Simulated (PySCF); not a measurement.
# HP2+ (SMILES P#[PH+]): properties at several levels of theory

**Molecular properties.** Highest occupied level: -17.05 eV (HF/def2-TZVPD, PySCF) [1]. Highest occupied level: -14.02 eV (PBE/def2-TZVPD, PySCF) [1]. Highest occupied level: -15.02 eV (PBE0/def2-TZVPD, PySCF) [1]. Mean static polarisability: 42.7 bohr³ (HF/def2-TZVPD, PySCF) [1]. Mean static polarisability: 41.2 bohr³ (PBE/def2-TZVPD, PySCF) [1]. Mean static polarisability: 41.2 bohr³ (PBE0/def2-TZVPD, PySCF) [1]. Orbital gap: 11.17 eV (HF/def2-TZVPD, PySCF) [1]. Orbital gap: 3.81 eV (PBE/def2-TZVPD, PySCF) [1]. Orbital gap: 5.67 eV (PBE0/def2-TZVPD, PySCF) [1].

[1] gas phase, singlet, geometry TPSSh-D3(BJ)/def2-TZVPD: exactly linear P–P–H, with the proton on one end. This form need not be the ion's minimum; the H-bridged form is not covered here.

Levels differ between rows, so values are not all on one footing.
